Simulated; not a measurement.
The relaxed structure here is a generated cell of Y2Si: the first start was made by placing the elements on the sites of a structure type, and the end was not matched to a known phase here, so it may be hypothetical.

A relaxed structure of Y2Si. Space group Fm-3m (No. 225), AFLOW prototype AB2_cF12_225_a_c (C1, as in CaF2). Method: r2SCAN (plane waves to 500 eV, PAW, scalar-relativistic).

```cif
data_SiY2
_chemical_formula_sum 'Si1 Y2'
_space_group_name_H-M_alt 'P 1'
_space_group_IT_number 1
_cell_length_a 4.84980
_cell_length_b 4.84980
_cell_length_c 4.84980
_cell_angle_alpha 60.000
_cell_angle_beta 60.000
_cell_angle_gamma 60.000
loop_
_space_group_symop_operation_xyz
  'x, y, z'
loop_
_atom_site_label
_atom_site_type_symbol
_atom_site_fract_x
_atom_site_fract_y
_atom_site_fract_z
_atom_site_occupancy
Si1 Si 0.00000 0.00000 0.00000 1
Y1 Y 0.25000 0.25000 0.25000 1
Y2 Y 0.75000 0.75000 0.75000 1
```

```yaml
volume_per_atom: 26.89 Å³
density: 4.24 g/cm³
band_gap: zero (metallic)
Density of states at the Fermi level: about 0.75 states/eV/atom (0.05 eV Fermi–Dirac broadening, 12×12×12 k-mesh)
shortest_distances: Si–Y 2.97 Å; Y–Y 3.43 Å
k-mesh: 12×12×12
```

No spin polarisation in the result.

The run could not lose the symmetry of its start; a randomly shaken copy of 6 atoms returns to this structure.

All atoms sit on sites fixed by symmetry, so only the cell could relax.
